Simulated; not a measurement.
## Vacancy hop by nudged elastic band: ScB$_{2}$

Launch command:

```bash
dft run input.yaml --threads 4 --pin off --max-ram 8192MiB --backend cpu --events-out ev --progress --plain --runs-dir out
```

input.yaml:

```yaml
crystal:
  lattice:
    - [3.155252, 5.465058, 0.0]
    - [-3.155252, 5.465058, 0.0]
    - [0.0, 0.0, 7.051738]
  atoms:
    - { symbol: Sc, position: [0.00192617, 0.00386775, -0.00274797] }
    - { symbol: B, position: [0.16266543, 0.17264271, 0.24918997] }
    - { symbol: B, position: [0.33007721, 0.33721891, 0.24821954] }
    - { symbol: B, position: [0.16820736, 0.16310344, 0.75208432] }
    - { symbol: B, position: [0.33460144, 0.33241765, 0.75195854] }
    - { symbol: Sc, position: [0.00156496, 0.49513599, 0.00136223] }
    - { symbol: B, position: [0.1679663, 0.66830587, 0.25101683] }
    - { symbol: B, position: [0.33423473, 0.83298372, 0.25199296] }
    - { symbol: Sc, position: [-0.00036026, 0.50394299, 0.5006224] }
    - { symbol: B, position: [0.16862729, 0.67120771, 0.75335051] }
    - { symbol: B, position: [0.33376243, 0.83174002, 0.74709432] }
    - { symbol: Sc, position: [0.50479717, -0.00448561, 0.00277589] }
    - { symbol: B, position: [0.66382407, 0.16637205, 0.24947956] }
    - { symbol: B, position: [0.83337686, 0.33100193, 0.24892375] }
    - { symbol: Sc, position: [0.48614832, 0.00174184, 0.49940293] }
    - { symbol: B, position: [0.6676152, 0.16553124, 0.75733361] }
    - { symbol: B, position: [0.83981155, 0.32837156, 0.74767318] }
    - { symbol: Sc, position: [0.49658494, 0.50552054, 0.00106709] }
    - { symbol: B, position: [0.66466954, 0.6666271, 0.25240099] }
    - { symbol: B, position: [0.82788173, 0.84039586, 0.25343614] }
    - { symbol: Sc, position: [0.4971777, 0.49836586, 0.50636462] }
    - { symbol: B, position: [0.66406754, 0.66793893, 0.74971966] }
    - { symbol: B, position: [0.83975257, 0.83200029, 0.74631341] }
kpoints:
  mp_grid: { grid: [3, 3, 2] }
magnetization:
  spin_polarized: false
scf:
  occupations: { method: gaussian, width: 0.1 }
hamiltonian:
  pseudopotentials: { kind: paw }
  xc: pbe
basis:
  ecutwfc: 420
neb:
  images: 3
  relax_end_points: true
  climbing: true
  f_tol: 0.1
  max_iterations: 40
  order_check: false
  final_atoms:
    - { symbol: Sc, position: [0.00192617, 0.00386775, -0.00274797] }
    - { symbol: B, position: [0.16266543, 0.17264271, 0.24918997] }
    - { symbol: B, position: [0.33007721, 0.33721891, 0.24821954] }
    - { symbol: B, position: [0.16820736, 0.16310344, 0.75208432] }
    - { symbol: B, position: [0.33460144, 0.33241765, 0.75195854] }
    - { symbol: Sc, position: [0.00156496, 0.49513599, 0.00136223] }
    - { symbol: B, position: [0.1679663, 0.66830587, 0.25101683] }
    - { symbol: B, position: [0.33423473, 0.83298372, 0.25199296] }
    - { symbol: Sc, position: [-0.00036026, 0.50394299, 0.5006224] }
    - { symbol: B, position: [0.16862729, 0.67120771, 0.75335051] }
    - { symbol: B, position: [0.33376243, 0.83174002, 0.74709432] }
    - { symbol: Sc, position: [0.50479717, -0.00448561, 0.00277589] }
    - { symbol: B, position: [0.66382407, 0.16637205, 0.24947956] }
    - { symbol: B, position: [0.83337686, 0.33100193, 0.24892375] }
    - { symbol: Sc, position: [-0.00066974, 0.00145174, 0.49822037] }
    - { symbol: B, position: [0.6676152, 0.16553124, 0.75733361] }
    - { symbol: B, position: [0.83981155, 0.32837156, 0.74767318] }
    - { symbol: Sc, position: [0.49658494, 0.50552054, 0.00106709] }
    - { symbol: B, position: [0.66466954, 0.6666271, 0.25240099] }
    - { symbol: B, position: [0.82788173, 0.84039586, 0.25343614] }
    - { symbol: Sc, position: [0.4971777, 0.49836586, 0.50636462] }
    - { symbol: B, position: [0.66406754, 0.66793893, 0.74971966] }
    - { symbol: B, position: [0.83975257, 0.83200029, 0.74631341] }
```

Origin of the cell: a database entry, scaled a little.

The cell is 2×2×2 cells of ScB2 with one Sc taken out; atom 15 (Sc) hops into the empty site, 3.07 Å away before the end points are relaxed. All atoms were shaken by about 0.02 Å first.

Output (shortened):

```
Warning: neb: disabling space-group detection — the band's intermediate images generally break the endpoint symmetry, so no spatial operation reduces the k-mesh or symmetrises the density, ex […]
Pseudopotentials: kind: paw
Pseudopotential: Sc, paw, valence charge 11, recommended cutoff 420 eV (normal), Sc.paw
Pseudopotential: B, paw, valence charge 3, recommended cutoff 420 eV (normal), B.paw
Functional definition: PBE
  exchange = pbe_x(kappa = kappa, mu = beta*pi^2/3)
  correlation = pbe_c(beta = beta)
parallel-image band execution: 3 concurrent image workers
NEB image 0
Crystal: 23 atoms, lattice volume = 243.195 Å³
Basis set: ecut = 420 eV, 4751 PW (Γ), exchange–correlation on 90×90×96 points (8 copies of the dense FFT grid, shifted against one another)
Bands: 86, of which v1, the nominal top of the filled ones, is band 63 counted from 1 (62 counted from 0)
[… 6 lines left out …]
Initial density: superposition of atomic densities (neutral atoms: chi_scale 0, normalization atom), corrected by the library's trained network
Functional: x = pbe(κ = 0.804, μ = 0.219515), c = pbe(β = 0.066725)
SCF iter   1: F=—  HF=-17460.007451 eV  Δρ=6.81e-3  dr2=3.86e-1  defer=45
SCF iter   2: F=—  HF=-17459.962973 eV  Δρ=3.47e-3  dr2=7.47e-2  defer=65
SCF iter   3: F=—  HF=-17459.953114 eV  Δρ=6.50e-4  dr2=1.30e-3  defer=65
SCF iter   4: F=—  HF=-17459.953208 eV  Δρ=1.30e-4  dr2=8.72e-5  defer=65
SCF iter   5: F=—  HF=-17459.953139 eV  Δρ=2.99e-5  dr2=7.04e-6  defer=65
SCF iter   6: F=—  HF=-17459.953140 eV  Δρ=7.35e-6  dr2=1.80e-7  defer=65
SCF iter   7: F=-17459.953140 eV  HF=-17459.953140 eV  Δρ=2.16e-6  dr2=2.09e-8
NEB iter   1: max|band force component| = 3.525e0 eV/Å  barrier→ = 4.9513 eV  barrier← = 4.9513 eV  Δτ_max = 0.2000 Å  (51 SCF iters)
NEB iter   2: max|band force component| = 9.569e-1 eV/Å  barrier→ = 3.1375 eV  barrier← = 3.1375 eV  Δτ_max = 0.0603 Å  (27 SCF iters)
NEB iter   3: max|band force component| = 3.671e-1 eV/Å  barrier→ = 2.9271 eV  barrier← = 2.9271 eV  CI = image 2  Δτ_max = 0.0253 Å  (24 SCF iters)
NEB iter   4: max|band force component| = 1.180e-1 eV/Å  barrier→ = 2.8922 eV  barrier← = 2.8922 eV  CI = image 2  Δτ_max = 0.0191 Å  (19 SCF iters)
NEB iter   5: max|band force component| = 7.112e-2 eV/Å  barrier→ = 2.8851 eV  barrier← = 2.8851 eV  CI = image 2  Δτ_max = 0.0000 Å  (18 SCF iters)
--- NEB band (5 images, 5 band iterations, 139 SCF iterations, 50 more in tests of the images' electronic states and relaxations of end points) ---
  forward barrier  = 2.885096 eV
  backward barrier = 2.885095 eV
  lagrangian_above_aufbau_ev (what the smearing adds, to first order; not taken off the barriers): saddle image -0.010322 eV, end points -0.012333 and -0.012332 eV
  climbing image's point = of an order that was not read
  energies are F+E_penalty+E_count in eV, relative to image 0
  image     s (Å)  Δ vs image 0  max|band force component| (eV/Å)
      0    0.0000      0.000000                                 —
      1    0.8299      1.441118                          5.826e-2
  *   2    1.6599      2.885096                          7.112e-2
      3    2.4898      1.441354                          5.778e-2
      4    3.3197      0.000001                                 —
```

The converged band:

```
image  path over all atoms (Å)  ΔF (eV)  Sc x     y  z (Å)
    0                     0.00    0.000  1.57  2.73   3.53
    1                     0.83    1.441  1.20  2.08   3.53
    2                     1.66    2.885  0.79  1.37   3.53
    3                     2.49    1.441  0.37  0.65   3.53
    4                     3.32    0.000  0.00  0.00   3.53
```

Highest image (2), forces in eV/Å:

```xyz
23
Lattice="3.155 5.465 0.000 -3.155 5.465 0.000 0.000 0.000 7.052" Properties=species:S:1:pos:R:3:forces:R:3 pbc="T T T" image=2
Sc   -0.009   -0.010    0.006   -0.044   -0.071    0.000
B    -0.082    1.869    1.538   -0.013    0.006    0.020
B     0.005    3.627    1.764    0.005    0.022   -0.009
B    -0.082    1.869    5.525   -0.013    0.006   -0.020
B     0.005    3.627    5.299    0.005    0.022    0.009
Sc   -1.628    2.762    0.006    0.004   -0.008    0.000
B    -1.587    4.574    1.764   -0.005   -0.022   -0.009
B    -1.500    6.332    1.538    0.013   -0.006    0.020
Sc   -1.766    2.841    3.532    0.026   -0.013    0.000
B    -1.587    4.574    5.299   -0.005   -0.022    0.009
B    -1.500    6.332    5.525    0.013   -0.006   -0.020
Sc    1.582    2.746    0.006    0.044    0.071    0.000
B     1.587    4.549    1.686    0.016   -0.009    0.010
B     1.595    6.380    1.764   -0.017   -0.015   -0.008
Sc    0.787    1.368    3.532    0.000    0.000    0.000
B     1.587    4.549    5.378    0.016   -0.009   -0.010
B     1.595    6.380    5.299   -0.017   -0.015    0.008
Sc    0.046    5.439    0.006   -0.005    0.008    0.000
B    -0.021    7.286    1.764    0.017    0.015   -0.007
B    -0.014    9.117    1.686   -0.016    0.009    0.010
Sc    0.184    5.360    3.532   -0.026    0.013    0.000
B    -0.021    7.286    5.299    0.017    0.015    0.007
B    -0.014    9.117    5.378   -0.016    0.009   -0.010
```

Barrier of this path: 2.89 eV forwards, 2.89 eV backwards, after 5 band iterations.

Caveats: no moments, though an odd count or open d shells may carry them; the k mesh is coarse if the cell is a metal; a small cell with a neutral vacancy and no spin, whose shape can make like sites unlike; the cell is held at a rescaled volume, and strain moves barriers; the hop was drawn among near neighbours and need not be the easiest path; few images and a loose tolerance, and neither the top nor the ends were tested for their order.

Time: 2.4 min on 4 threads of Arm Neoverse V2, on a shared host, peak memory 1.4 GiB, from the program's own first density.
